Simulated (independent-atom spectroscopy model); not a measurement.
## Electron backscattering and penetration of Hf₄Co₄Si₇

Material: Hf₄Co₄Si₇, density 9.337 g/cm³ (from a DFT-relaxed cell). Simulated by single-scattering Monte Carlo in a thick homogeneous target (6000 tracks per energy, so values carry statistical noise): Dirac partial-wave elastic cross sections of free atoms and continuous slowing down by the Joy-Luo formula, without straggling or secondary electrons. Tracks are followed down to 3 % of the beam energy or 100 eV, whichever is larger.

Beam tilt 0° from the normal.

| beam (keV) | backscatter coefficient | mean exit energy / beam energy | depth holding 99 % of tracks (nm) | median deposition depth (nm) | radius holding 90 % of exits (nm) |
| --- | --- | --- | --- | --- | --- |
| 2 | 0.36 | 0.71 | 33 | 9.6 | 15 |
| 15 | 0.37 | 0.73 | 650 | 190 | 330 |
| 25 | 0.40 | 0.74 | 1400 | 430 | 790 |

Run: 1.2 s of CPU time on 1 thread of Intel(R) Xeon(R) Processor @ 2.60GHz (shared host), peak memory 0.87 GiB.
